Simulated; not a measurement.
input.yaml:

```yaml
crystal:
  lattice:
    - [2.0657170871, 1.2131221268, 8.0711862523]
    - [-2.0302450148, 1.1516826953, 8.0711862523]
    - [-0.0354720723, -2.3648048221, 8.0711862523]
  atoms:
    - { symbol: Fr, position: [0.0, 0.0, 0.0] }
    - { symbol: Gd, position: [0.5, 0.5, 0.5], spin: 7.58 }
    - { symbol: S, position: [0.2266728045, 0.2266728045, 0.2266728045] }
    - { symbol: S, position: [0.7733271955, 0.7733271955, 0.7733271955] }
basis:
  ecutwfc: 600
  ecutrho_ratio: 5
kpoints:
  mp_grid: { grid: [6, 6, 6] }
hamiltonian:
  xc: pbesol
scf:
  occupations: { method: gaussian, width: 0.05 }
output:
  forces: true
  stress: true
  eigenvalues: true
  populations: true
magnetization:
  spin_polarized: true
```

Launched as:
```sh
dft run input.yaml --threads 4 --pin off --max-ram 4096MiB --backend cpu --events-out ev --progress --plain --runs-dir out
```

The start was a prototype's sites filled with these elements, not a measured cell.

**Question.** What will the run give?

**Answer.** Pressure 0.0 GPa, gap on the mesh 1.64 eV, site spin moments Gd 6.89 μB, largest force component 0.051 eV/Å (PBEsol, scalar-relativistic).

What the program printed, in part:

```
Gd: projections on atomic orbitals take those of the free atom [Kr 4d10] 4f7 5s2 5p6 5d1 6s2, of charge +0.00 (hamiltonian.pseudopotentials.projection_atoms); the dataset's partial waves leave at most 2.5e-4 of an orbital's norm unspanned inside its sphere
Pseudopotentials: kind: paw
Pseudopotential: Fr, paw, valence charge 19, recommended cutoff 480 eV (normal), Fr.paw
Pseudopotential: Gd, paw, valence charge 18, recommended cutoff 420 eV (normal), Gd.paw
Pseudopotential: S, paw, valence charge 6, recommended cutoff 420 eV (normal), S.paw
Crystal: 4 atoms, lattice volume = 117.242 Å³
Basis set: ecut = 600 eV, 3913 PW (Γ), FFT grids on a1−a2, a2−a3, a2, exchange–correlation on 80×80×160 points (8 copies of the dense FFT grid, shifted against one another)
Bands: 34, of which v1, the nominal top of the filled ones, is band 25 counted from 1 (24 counted from 0)
Symmetry: 2 space group operations
Space group: P-1 (ITA 2), of the structure as read, at distance tolerance 4.9e-5 Å
Magnetic group: BNS 2.4 (UNI 4), of the structure as read, at distance tolerance 4.9e-5 Å
k-points: 112 of 216
Initial density: superposition of atomic densities (chi_scale 0.1, normalization cell, long waves kept (reshape's long-wave potential 0.16 eV rms))
Starting moments: Σ|m| = 7.58 μB on 1 of 4 sites
Initial wavefunctions: pseudopotential atomic-orbital guess
Functional: x = pbesol(κ = 0.804, μ = 0.12346), c = pbesol(β = 0.046)
```

SCF trace (energy estimate counted from the last row):
| iteration | ΔE (eV) | density residual (eV) | M (μB) |
| --- | --- | --- | --- |
| 1 | -0.512 | 2.96e0 | 7.000 |
| 2 | -0.191 | 1.50e0 | 7.000 |
| 3 | 1.0e-03 | 3.20e-2 | 7.000 |
| 4 | -7.1e-04 | 6.56e-3 | 7.000 |
| 5 | 8.8e-05 | 1.42e-3 | 7.000 |
| 6 | 7.5e-05 | 2.24e-4 | 7.000 |
| 7 | 5.0e-06 | 2.04e-5 | 7.000 |
| 8 | 0.000 | 1.25e-6 | 7.000 |
| 9 | 0.000 | 5.62e-8 | 7.000 |
| 10 | 0.000 | 6.82e-9 | 7.000 |

```
SCF 1 converged in 10 iterations: F = -25549.838700 eV  dr2 = 6.82e-9
SCF converged after 10 iterations
Magnetization: 7.0000 μB (28.0000 up, 21.0000 down)
Absolute magnetization: 7.0458 μB (∫|ρ↑−ρ↓|, with the PAW one-centre terms)
Per-site moments (μB) at R_I (Å): [(0.00113, 1.43597), (6.88761, 1.13414), (-0.00647, 1.13414), (-0.00647, 1.13414)]
Free energy (F): -25549.838700 eV
E sigma→0 (E₀):  -25549.838700 eV
Fermi energy:    9.085087 eV
--- Per-component energies (eV) ---
  E_band       = -494.601663
  E_kinetic    = 877.138573
  E_local      = -5115.364076  (includes V_loc(G=0)·N_el)
  E_nonlocal   = 714.607229
  E_hartree    = 2076.972740
  E_xc         = -1006.643261
  E_vxc        = -599.246693  (∫ρ·V_xc dr)
  E_paw        = -18554.554027  (= ΣΔE_a)
  E_vpaw       = -525.680368  (= ΣTr[D̂ρ^β])
  E_aug_tail   = 0.000184  (compensation charges beyond the density's cutoff)
  E_ewald      = -4542.981000
  E_core_change = 0.984937  (= ΣΔE_core)
  E_smearing   =  0.000000  (= −TS)
--- Forces (eV/Å), atoms counted from 1 ---
  atom   1  Fr     0.00000000     0.00000000     0.00000000
  atom   2  Gd     0.00000000     0.00000000     0.00000000
  atom   3  S     -0.05071176     0.00430645     0.00584169
  atom   4  S      0.05071176    -0.00430645    -0.00584169
--- Stress (GPa, compression-positive) ---
        0.028293      -0.895011      -0.418818
       -0.895011       0.039569       0.025974
       -0.418818       0.025974       0.018453
  P = ⅓ Tr σ = 0.0288 GPa (0.288 kbar)
--- Löwdin populations: 4 sites ---
  site symbol       q [e]    m [muB]
     0     Fr     18.2104     0.0008
     1     Gd     17.4380     6.9887
     2      S      6.5958     0.0014
     3      S      6.5958     0.0014
```

Run time: 12 s on 4 threads of AMD EPYC 9R45 96-Core Processor (Zen 5), on a shared host, peak memory 1.5 GiB.

Semilocal functionals without a U place occupied f levels too high and empty ones too low, so gaps that touch them come out too small. These numbers lack spin–orbit coupling. Site moments are of spin, integrated over atomic spheres. No antiparallel order was tried.
